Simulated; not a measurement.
SnSb2Te4:
```cif
data_Sb2SnTe4
_chemical_formula_sum 'Sn1 Sb2 Te4'
_space_group_name_H-M_alt 'P 1'
_space_group_IT_number 1
_cell_length_a 13.82177
_cell_length_b 13.82177
_cell_length_c 13.82177
_cell_angle_alpha 18.003
_cell_angle_beta 18.003
_cell_angle_gamma 18.003
loop_
_space_group_symop_operation_xyz
  'x, y, z'
loop_
_atom_site_label
_atom_site_type_symbol
_atom_site_fract_x
_atom_site_fract_y
_atom_site_fract_z
_atom_site_occupancy
Sn1 Sn 0.00000 0.00000 0.00000 1
Sb1 Sb 0.57266 0.57266 0.57266 1
Sb2 Sb 0.42734 0.42734 0.42734 1
Te1 Te 0.86486 0.86486 0.86486 1
Te2 Te 0.13514 0.13514 0.13514 1
Te3 Te 0.71279 0.71279 0.71279 1
Te4 Te 0.28721 0.28721 0.28721 1
```

PBE+D3(BJ) in a plane-wave PAW code gives no gap without spin–orbit coupling.

### Question
What happens when spin–orbit coupling is switched on?

### Answer
A gap of about 0.16 eV opens (the smaller of those on the k-mesh and on the standard path; no search for the edges was made).

Space group R-3m. The workflow started from a Materials Project entry (that database holds measured and hypothetical structures alike); the Crystallography Open Database files this formula in space group No. 166, but the cells were not matched. Whether it is the stable phase at ambient conditions was not checked. Symmetry was held in the PBE+D3(BJ) relaxation; its stability against distortions is not shown here.

Potentials: the later of the program's two PAW sets.
